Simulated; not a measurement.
# ThAs2 (fluorite structure)

Method: PBEsol, scalar-relativistic; no spin polarisation; PAW, 420 eV, Γ-centred 8×8×8 mesh, 0.05 eV Gaussian smearing. The datasets are the program's generated set soft_2.

```
CELL_PARAMETERS angstrom
0.00000 3.54287 3.54287
3.54287 0.00000 3.54287
3.54287 3.54287 0.00000
ATOMIC_POSITIONS crystal
Th 0.00000 0.00000 0.00000
As 0.25000 0.25000 0.25000
As 0.75000 0.75000 0.75000
```

The start was a prototype's sites filled with these elements. The Crystallography Open Database lists the compound in space group P4/nmm, so this is a trial structure.

At this volume the pressure is -6.3 GPa, so the search was stopped short, and this level's equilibrium lies at a smaller volume.

Path: Γ–X–U | K–Γ–L–W–X, with Γ = (0.000, 0.000, 0.000), X = (0.500, 0.000, 0.500), U = (0.625, 0.250, 0.625), K = (0.375, 0.375, 0.750), L = (0.500, 0.500, 0.500), W = (0.500, 0.250, 0.750) in reciprocal vectors of the calculation's cell.

Task: Is it a metal or an insulator, and if it has a gap, where are the band edges on this path?

Result: A metal: bands cross the Fermi level.

Levels between -4 and 4 eV from the Fermi level at the path's named points:
| point | below E_F (eV) | above E_F (eV) |
| --- | --- | --- |
| Γ | -3.30 -3.30 -3.30 | 0.25 0.25 0.25 1.53 1.53 2.54 2.54 2.54 2.99 3.69 3.69 3.69 |
| X | -1.94 -1.94 -0.22 -0.22 | 0.59 1.42 1.96 2.31 2.31 2.53 2.80 2.80 2.90 |
| U and K | -3.78 -2.44 -1.87 -0.97 | 0.04 0.39 1.87 2.24 2.32 2.38 2.47 2.62 2.84 3.28 3.82 |
| L | -2.56 -2.56 -1.65 -1.33 -0.75 -0.75 | 1.99 2.21 2.21 2.36 2.36 2.55 3.12 3.12 3.27 |
| W | -3.62 -3.01 -1.21 -1.21 -0.12 | 0.48 2.08 2.32 2.32 2.33 2.56 2.56 2.63 3.50 |

A formal count (Th⁴⁺, As³⁻) falls 2 electrons a formula unit short of closing the anions' shells, so the anion bands keep holes, which fits the metal found.

It took roughly 40 core-seconds on a shared host.

Spin–orbit coupling, which matters for such heavy elements, is left out.
